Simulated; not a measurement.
# ZrRuAs (space group P-62m), frozen-phonon scan

ZrRuAs (space group P-62m)

```xyz
9
Lattice="6.5092 0.0000 0.0000 -3.2546 5.6371 0.0000 0.0000 0.0000 3.8649" Properties=species:S:1:pos:R:3 pbc="T T T"
Zr     1.3591     2.3540     1.9324
Zr     4.6137     3.2831     1.9324
Zr     3.7910     0.0000     1.9324
As     0.0000     0.0000     1.9324
As     3.2546     1.8790     0.0000
As     0.0000     3.7581     0.0000
Ru     5.7172     1.3717     0.0000
Ru     1.5839     0.0000     0.0000
Ru     2.4626     4.2654     0.0000
```

The atoms are displaced by Q × the pattern below (from a DFPT mode at Γ, largest move 1; Q in Å), at fixed cell. It is one choice from a twofold degenerate pair of modes.

```
atom      x      y       z
----  -----  -----  ------
Zr1   0.000  0.000   0.284
Zr2   0.000  0.000   0.716
Zr3   0.000  0.000  -1.000
Ru7   0.000  0.000  -0.006
Ru8   0.000  0.000   0.008
Ru9   0.000  0.000  -0.002
```

Atoms not listed stay in place.

Method: LDA (plane waves to 420 eV, PAW, scalar-relativistic). k mesh 8×8×12 (Γ-centred), Fermi-Dirac smearing 0.05 eV. Energies are smeared free energies. Compression counts positive. With partly filled bands, energies and forces of such displacements shift with the k mesh and the smearing. This structure of ZrRuAs comes from the Materials Project and wasn't matched to a measured cell, so whether it has been observed is unchecked. ZrRuAs is run without spin polarisation. ZrRuAs was relaxed with its symmetry unable to fall. ΔE is measured from the undisplaced structure.

```tsv
Q (Å)	ΔE (meV/cell)	−dE/dQ from forces (eV/Å)	P (GPa)
-0.280	635	4.647	2.7
-0.233	438	3.819	1.9
-0.187	278	3.017	1.2
-0.140	156	2.239	0.7
-0.093	69	1.481	0.3
-0.047	17	0.737	0.1
0.000	0	0.000	0.0
0.047	17	-0.737	0.1
0.093	69	-1.481	0.3
0.140	156	-2.239	0.7
0.187	278	-3.017	1.2
0.233	438	-3.819	1.9
0.280	635	-4.647	2.7
```

Read from the data:

The energy at Q = 0.280 Å comes out as 635 meV/cell. Space group of the distorted cell: P1 (No. 1), lowered from P-62m. Symmetry of the curve: even: the same for both signs. Shape of the curve: a single well with its minimum at or next to zero displacement. Harmonic wavenumber from the curvature (finite differences): 172 cm⁻¹.

(A displaced cell: forces are minus the slopes of the energy, force constants its curvatures, and phonons follow from these.)
